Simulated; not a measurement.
NiI2:
```yaml
crystal:
  lattice:
    - [1.96977, 1.13725, 13.29089]
    - [-1.96977, 1.13725, 13.29089]
    - [0.00000, -2.27449, 13.29089]
  atoms:
    - { symbol: Ni, position: [0.00000, 0.00000, 0.00000] }
    - { symbol: I, position: [0.87173, 0.87173, 0.87173] }
    - { symbol: I, position: [0.62827, 0.62827, 0.62827] }
    - { symbol: Ni, position: [0.50000, 0.50000, 0.50000] }
    - { symbol: I, position: [0.37173, 0.37173, 0.37173] }
    - { symbol: I, position: [0.12827, 0.12827, 0.12827] }
```
The run is spin-polarised; directions of the spins, atom by atom: ↑ ↓ ↑ ↓ ↑ ↓.

Relaxed with r²SCAN+D4.

Map the electron localisation function on the plane through (0.000, 0.000, 0.000) spanned by u = [1, 0, 0] and v = [-1, 1, 1] in lattice vectors, from r²SCAN+D4 (plane waves, PAW).

x is the fraction of u, y of v (the angle between them is 29°; rows are the nearest grid lines); atoms in the plane: Ni at (0.00, 0.00), I at (0.74, 0.87), I at (0.26, 0.63), Ni at (0.00, 0.50), I at (0.74, 0.37), I at (0.26, 0.13).
```
|9831100000268765666226665678620000011389|
|2684111000000477776601565324687300000112|
|1134311100000036776610266322367730000011|
|2310011110000000023310003652352577300012|
|4677641110000000000000000046522236861014|
|0577667752000000000000000000366434677300|
|0167655676300000000000000000036765567610|
|2005874223564000000000000000000146777762|
|4100278623325640000010000000001111114554|
|1100003775232356300255541000000111221011|
|1100000377632236620166776300000011134311|
|8311000002787544664156667776100000112798|
|8972110000016777666514664457872000001138|
|1134311100000036776610266322367730000011|
|1101221110000001455520036532325773000011|
|4554111111000000000100000465233268720014|
|2677776410000000000000000004653224785002|
|0167655676300000000000000000036765567610|
|0037764346630000000000000000002577667750|
|4101686322256400000000000000000111467764|
|2100037752532563000133200000000111100132|
|1100000377632236620166776300000011134311|
|2110000037864235651066777740000001114862|
|9831100000268765666226665678620000011389|
```
Scale: ten equal steps from 0.004 (start of '0') to 0.989 (end of '9'), in the order '0123456789'; x runs from 0.000 to 1.00, y from 0.000 (bottom) to 1.00 (top).

The density is the valence pseudo-density with augmentation charge, so density and ELF within about 1 Å of a nucleus are not all-electron values.

Space group R-3m. The first step of the workflow began from a Materials Project structure, measured or hypothetical; the Crystallography Open Database files this formula in space group No. 166, but the cells were not matched. Its standing as an ambient phase is unchecked. The r²SCAN+D4 relaxation kept the symmetry of its start, as lowered by the spin order; whether a distortion lowers the energy is not shown. Spin order of the final state: antiferromagnetic, chosen from 4 collinear starts compared on coarse meshes (ties went to the first, and starts can fall back to one state), not a proven ground state. Other orbital occupations within this spin state were not tried. No Hubbard U is applied. Scalar-relativistic: spin–orbit coupling is off unless named, which matters more the heavier the elements.

Potentials: the earlier of the program's two PAW sets. The files were generated under PBE; for other functionals the program regenerates the frozen cores, and for LDA and PBEsol the local potential too.
